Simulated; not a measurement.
The relaxed structure here is a generated cell of ZnSnP2: the first start was made by placing the elements on the sites of a structure type, and the end was not matched to a known phase here, so it may be hypothetical.

One stationary structure of ZnSnP$_{2}$. Space group Ama2 (No. 40). Computed with PBE (plane waves to 420 eV, PAW, scalar-relativistic).

```cif
data_P4Sn2Zn2
_chemical_formula_sum 'P4 Zn2 Sn2'
_space_group_name_H-M_alt 'P 1'
_space_group_IT_number 1
_cell_length_a 7.27191
_cell_length_b 6.04181
_cell_length_c 6.04181
_cell_angle_alpha 49.606
_cell_angle_beta 90.000
_cell_angle_gamma 90.000
loop_
_space_group_symop_operation_xyz
  'x, y, z'
loop_
_atom_site_label
_atom_site_type_symbol
_atom_site_fract_x
_atom_site_fract_y
_atom_site_fract_z
_atom_site_occupancy
P1 P 0.25000 0.40969 0.79842 1
P2 P 0.75000 0.47505 0.88203 1
P3 P 0.25000 0.88203 0.47505 1
P4 P 0.75000 0.79842 0.40969 1
Zn1 Zn 0.00000 0.13372 0.13372 1
Zn2 Zn 0.50000 0.13372 0.13372 1
Sn1 Sn 0.25000 0.40570 0.36728 1
Sn2 Sn 0.75000 0.36728 0.40570 1
```

Volume per atom: 25.27 Å³
Band gap: no gap (metallic)
Density of states at the Fermi level: about 0.25 states/eV/atom (0.05 eV Fermi–Dirac broadening, 7×10×10 k-mesh)
Shortest distances: P–P 2.18 Å; P–Zn 2.41 Å; P–Sn 2.62 Å; Sn–Zn 3.32 Å
k-mesh: 7×10×10

Band energies at high-symmetry points (eV from the Fermi level; labels of this space group; no spin-orbit coupling), from −5 eV up to 2.5 eV:

```csv
point,energies
Γ,-4.83 -3.19 -3.05 -1.89 -1.69 -1.65 -1.19 -0.73 0.31 1.08 1.59
Y,-4.87 -4.64 -2.50 -1.79 -1.72 -1.26 -0.87 -0.73 -0.40 1.14 1.16 1.34 2.01 2.23 2.30
C0,-4.07 -3.29 -2.93 -2.50 -2.33 -1.69 -0.93 -0.86 -0.04 0.37 1.67 1.99 2.39
Σ0,-4.07 -3.29 -2.93 -2.50 -2.33 -1.69 -0.93 -0.86 -0.04 0.37 1.67 1.99 2.39
Z,-4.04 -4.04 -3.44 -3.44 -1.38 -1.38 0.02 0.02 1.33 1.33 1.65 1.65
A0,-3.54 -3.54 -3.12 -3.12 -2.48 -2.48 -2.14 -2.14 -0.45 -0.45 0.67 0.67 2.00 2.00
E0,-3.54 -3.54 -3.12 -3.12 -2.48 -2.48 -2.14 -2.14 -0.45 -0.45 0.67 0.67 2.00 2.00
T,-3.72 -3.72 -1.12 -1.12 -0.83 -0.83 -0.62 -0.62 0.92 0.92 1.44 1.44 1.67 1.67
```

No spin polarisation in the result.

The run could not lose the symmetry of its start: the end is stationary, and may be a saddle point rather than a minimum.

It was reached from a disturbed copy of a Amm2 (No. 38) cell, against which it lies -0.03 eV/atom.
